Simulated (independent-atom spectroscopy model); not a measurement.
## Photoelectron survey of KCaHfSbO₆

Material: KCaHfSbO₆, density 5.918 g/cm³ (from a DFT-relaxed cell). Simulated without chemical shifts from Dirac-Slater cross sections, dipole angular factors and TPP-2M paths; analyser transmission is flat. The TPP-2M gap parameter is set to 0, which shortens the paths if the solid is an insulator. Listed are full shells bound by more than 14 eV, with kinetic energy above 150 eV and area above 1 % of the strongest (a doublet is listed only if both partners pass the cuts on binding and kinetic energy, and then whole if its stronger partner passes 1 %); Auger lines and the 2s levels of N, O and F are left out, and shallow levels are bands in real solids.

Conditions: photon energy 1486.7 eV, 90° between source and analyser.

| binding energy (eV) | assignment | relative intensity |
| --- | --- | --- |
| 14.2 | Hf 4f7/2 | 27.9 |
| 15.9 | Hf 4f5/2 | 22.0 |
| 18.3 | K 3p | 2.5 |
| 25.4 | Ca 3p | 3.5 |
| 29.9 | Hf 5p3/2 | 5.2 |
| 32.1 | Sb 4d5/2 | 12.9 |
| 33.3 | Sb 4d3/2 | 9.0 |
| 34.8 | K 3s | 2.2 |
| 38.0 | Hf 5p1/2 | 2.4 |
| 44.3 | Ca 3s | 2.7 |
| 64.2 | Hf 5s | 2.6 |
| 95.6 | Sb 4p | 20.8 |
| 153.2 | Sb 4s | 6.2 |
| 211.5 | Hf 4d5/2 | 55.7 |
| 220.0 | Hf 4d3/2 | 38.0 |
| 294.6 | K 2p3/2 | 15.6 |
| 297.3 | K 2p1/2 | 8.0 |
| 346.2 | Ca 2p3/2 | 19.2 |
| 349.7 | Ca 2p1/2 | 9.8 |
| 378.6 | K 2s | 14.9 |
| 380.7 | Hf 4p3/2 | 29.2 |
| 438.2 | Hf 4p1/2 | 11.8 |
| 438.4 | Ca 2s | 16.1 |
| 528.2 | Sb 3d5/2 | 80.0 |
| 532.0 | O 1s | 100.0 |
| 537.5 | Sb 3d3/2 | 55.0 |
| 538.0 | Hf 4s | 10.1 |
| 766.4 | Sb 3p3/2 | 42.5 |
| 812.7 | Sb 3p1/2 | 19.5 |
| 940.0 | Sb 3s | 13.1 |
